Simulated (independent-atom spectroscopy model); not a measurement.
## GaPt: photoelectron survey

Material: GaPt, density 14.752 g/cm³ (from a DFT-relaxed cell). Peak areas are calculated for a homogeneous solid (computed cross sections, dipole angular factors, TPP-2M paths, tabulated binding energies of the elements, no chemical shifts). The TPP-2M gap parameter is set to 0, which shortens the paths if the solid is an insulator. At this photon energy non-dipole terms are ignored and TPP-2M is extrapolated. Listed are full shells bound by more than 14 eV, with kinetic energy above 150 eV and area above 1 % of the strongest (a doublet is listed only if both partners pass the cuts on binding and kinetic energy, and then whole if its stronger partner passes 1 %); Auger lines and the 2s levels of N, O and F are left out, and shallow levels are bands in real solids.

Conditions: photon energy 5414.7 eV, 54.7° between source and analyser.

Peaks as binding energy (eV) (assignment, relative intensity): 51.7 (Pt 5p3/2, 4.7), 65.3 (Pt 5p1/2, 2.6), 71.2 (Pt 4f7/2, 4.2), 74.5 (Pt 4f5/2, 3.4), 100.0 (Ga 3p3/2, 3.1), 101.7 (Pt 5s, 2.5), 103.5 (Ga 3p1/2, 1.7), 159.5 (Ga 3s, 3.9), 314.6 (Pt 4d5/2, 25.5), 331.6 (Pt 4d3/2, 18.9), 519.4 (Pt 4p3/2, 26.3), 609.1 (Pt 4p1/2, 13.8), 725.4 (Pt 4s, 11.1), 1116.4 (Ga 2p3/2, 21.0), 1143.2 (Ga 2p1/2, 11.3), 1299.0 (Ga 2s, 21.4), 2122.0 (Pt 3d5/2, 100.0), 2202.0 (Pt 3d3/2, 72.5), 2645.0 (Pt 3p3/2, 70.9), 3027.0 (Pt 3p1/2, 31.5), 3296.0 (Pt 3s, 20.0).
